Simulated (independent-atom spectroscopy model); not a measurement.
Ion backscattering of MgAl₂S₄

Material: MgAl₂S₄, density 2.555 g/cm³ (from a DFT-relaxed cell). Calculated for a thin film: kinematic factor at the mean atomic weight, Rutherford cross section in the laboratory frame with L'Ecuyer screening, area = atoms × cross section. Energy loss, isotope splitting and nuclear resonances are left out, resolution is ideal, and atoms about as light as the ion give no peak.

Conditions: 1 MeV ⁴He ions, scattering angle 120°.

```
energy (keV)  assignment  relative intensity  kinematic factor  cross section (b/sr)
         607          Mg                13.9            0.6070                  1.28
         638          Al                32.8            0.6384                  1.51
         686           S               100.0            0.6861                  2.31
```

Q: How do the shares of the listed intensity compare with the atomic fractions?

A: S: 68.2 % of the intensity, 57.1 % of the atoms; Al: 22.4 % of the intensity, 28.6 % of the atoms; Mg: 9.5 % of the intensity, 14.3 % of the atoms. The Rutherford cross section grows roughly as Z².
